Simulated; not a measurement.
# Is this TiOs3 stable against decomposition?

Level of theory: DFT PBE, scalar-relativistic, plane waves, PAW. All cells share a 420 eV cutoff and Γ-centred k meshes spaced at most about 0.3 Å⁻¹ (about 0.25 or finer for metals, 2π included). Cells run with spin keep no moment; the others have no spin polarisation.

The zero of energy is the elements' standard structures at the same level; no fitted shifts are applied.

All energies are static (0 K, no zero-point motion). These runs have no spin–orbit coupling, which can matter for Os.

The competitors are the elements and 3 reference phases of this chemical system (from databases or known types: Ti3Os, TiOs, TiOs3), relaxed at the same level; other known phases may be missing.

The candidate was reached from: random cell.

```xyz
4
Lattice="0.0000 3.0935 3.0935 3.0935 0.0000 3.0935 3.0935 3.0935 0.0000" Properties=species:S:1:pos:R:3 pbc="T T T"
Ti    3.0935    3.0935    3.0935
Os    1.5468    1.5468    1.5468
Os    4.6403    4.6403    4.6403
Os    0.0000    0.0000    0.0000
```

The lowest competing mixture at this composition:

```json
{"phase": "Os", "space group": "-", "source": "element", "share of atoms": "0.5000", "ΔE_f (eV/atom)": "0.000"}
{"phase": "TiOs", "space group": "Pm-3m (No. 221)", "source": "COD", "share of atoms": "0.5000", "ΔE_f (eV/atom)": "-0.705"}
```

Question: What are the hull's energy here, the candidate's formation energy and its margin?

Answer: The hull lies at -0.352 eV/atom, the weighted sum of the last column. The candidate has 0.195 eV/atom, which is 0.55 eV/atom above it. The candidate matches no cell in the subsets of the Crystallography Open Database and the Materials Project at hand. A phase this far over the hull is unlikely to be made. It has the BiF3 (D0_3) type.
